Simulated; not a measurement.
**Profile along the Cu–Au line in Cu3Au (Cu3Au type)**

Cu$_{3}$Au (Cu3Au type)

```cif
data_AuCu3
_chemical_formula_sum 'Cu3 Au1'
_space_group_name_H-M_alt 'Pm-3m'
_space_group_IT_number 221
_space_group_name_Hall '-P 4 2 3'
_cell_length_a 3.73478
_cell_length_b 3.73478
_cell_length_c 3.73478
_cell_angle_alpha 90.000
_cell_angle_beta 90.000
_cell_angle_gamma 90.000
loop_
_atom_site_label
_atom_site_type_symbol
_atom_site_symmetry_multiplicity
_atom_site_Wyckoff_symbol
_atom_site_fract_x
_atom_site_fract_y
_atom_site_fract_z
_atom_site_occupancy
Cu1 Cu 3 c 0.00000 0.50000 0.50000 1
Au1 Au 1 a 0.00000 0.00000 0.00000 1
```

Fields along a shortest Cu–Au line of a {100} plane (2.64 Å), from Cu to Au, interpolated on the slice's grid (step about 0.2 Å). Calculation: r2SCAN (plane waves to 500 eV, PAW, scalar-relativistic). k mesh 13×13×13. These are valence fields of a PAW run, semicore shells included where kept as valence: close to a nucleus they are smooth pseudo fields. Cu3Au is run without spin polarisation. Cu3Au was relaxed with its symmetry unable to fall. Spin-orbit coupling is left out, though Au is heavy.

| distance from Cu (Å) | valence electron density (e/Å³) | electron localisation function |
|---|---|---|
| 0.00 | 70.50 | x |
| 0.26 | 35.95 | x |
| 0.53 | 6.70 | 0.32 |
| 0.79 | 1.07 | 0.18 |
| 1.06 | 0.35 | 0.16 |
| 1.32 | 0.34 | 0.26 |
| 1.58 | 0.67 | 0.32 |
| 1.85 | 2.46 | 0.47 |
| 2.11 | 6.85 | 0.58 |
| 2.38 | 12.15 | x |
| 2.64 | 15.00 | x |

x: too close to a nucleus for the ELF to mean much.

Density on the Cu–Au line (2.64 Å) at its density minimum, 1.2 Å from Cu: 0.31 e/Å³. ELF at that point: 0.2.
